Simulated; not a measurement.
Vibrational response of ZrRh3 at 8 GPa

Level of theory: DFT PBEsol, scalar-relativistic, plane waves, PAW. Cutoff 420 eV, 12×12×12 k-points (Γ-centred), Fermi-Dirac smearing of 0.15 eV. No spin polarisation. Phonons by linear response, acoustic sum rule imposed.

The cell, relaxed at 8 GPa:
```
CELL_PARAMETERS angstrom
3.86650 0.00000 0.00000
0.00000 3.86650 0.00000
0.00000 0.00000 3.86650
ATOMIC_POSITIONS crystal
Zr 0.00000 0.00000 0.00000
Rh 0.00000 0.50000 0.50000
Rh 0.50000 0.00000 0.50000
Rh 0.50000 0.50000 0.00000
```

In a metal, frequencies and elastic constants depend on the k mesh and the smearing, soft modes and shear constants most. Other phases may be more stable at this pressure.

Optical modes at Γ; i marks an imaginary frequency:
| frequency (THz) | degeneracy |
| --- | --- |
| 5.06 | 3 |
| 5.65 | 3 |
| 7.02 | 3 |

All 9 optical modes at Γ are real: no displacement of atoms at fixed cell lowers the energy to second order. Strains and modes at other wave vectors aren't tested by this run.

Cost: 1 run of about 6 core-minutes, on Arm Neoverse V1 (shared hosts).